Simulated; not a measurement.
CuI (nearly zinc blende, Pc) at seven volumes, DFT-r²SCAN with PAW potentials, shape and atoms relaxed at each. One row is withheld.

```
V (Å³/atom)  P (GPa)  gap on the k-mesh (eV)
-----------  -------  ----------------------
24.850             ?                       ?
25.669          3.18                    1.86
26.488          1.45                    1.76
27.308          0.00                    1.67
28.127         -1.20                    1.58
28.946         -2.19                    1.51
29.765         -3.02                    1.43
```

**Question.** Fit the shown pressures and predict the withheld one.

**Answer.** Third-order Birch–Murnaghan: P = (3/2)B₀(x^(7/2) − x^(5/2))[1 + (3/4)(B′ − 4)(x − 1)] with x = (V₀/V)^(2/3). Least squares on the six rows gives V₀ = 27.309 Å³/atom, B₀ = 43.77 GPa, B′ = 5.16. At V = 24.850, x = 1.0649 and P = 5.27 GPa. The run itself gave 5.27 GPa.

**Question.** Do the same for the gap.

**Answer.** A parabola in y = ln(V/V₀) gives E_g = 1.67 + (-2.9)y + (2)y² eV; at y = -0.0944 that is 1.97 eV. The run gave 1.97 eV.

The cell lies within 0.08 Å of space group F-43m (zinc blende), so the lower symmetry may be a remainder of the relaxation. The r²SCAN relaxation kept the symmetry of its start. No spin polarisation was allowed. Spin–orbit coupling is left out wherever it is not named.

Potentials: the later of the program's two PAW sets.
